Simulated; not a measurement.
Problem. TiRu (CsCl type, Pm-3m) is relaxed with plane-wave PAW LDA. What lattice parameters of the conventional cell result?

Solution. a = 3.021 Å.

The first step of the workflow began from a Materials Project structure, measured or hypothetical; the Crystallography Open Database files this formula in space group No. 221, but the cells were not matched. Its standing as an ambient phase is unchecked. The cell keeps a stress of up to 0.2 GPa. The cell was relaxed with LDA under the symmetry of its start; of distortions, only those at the zone centre were tested. The run is not spin-polarised.

Potentials: the later of the program's two PAW sets.
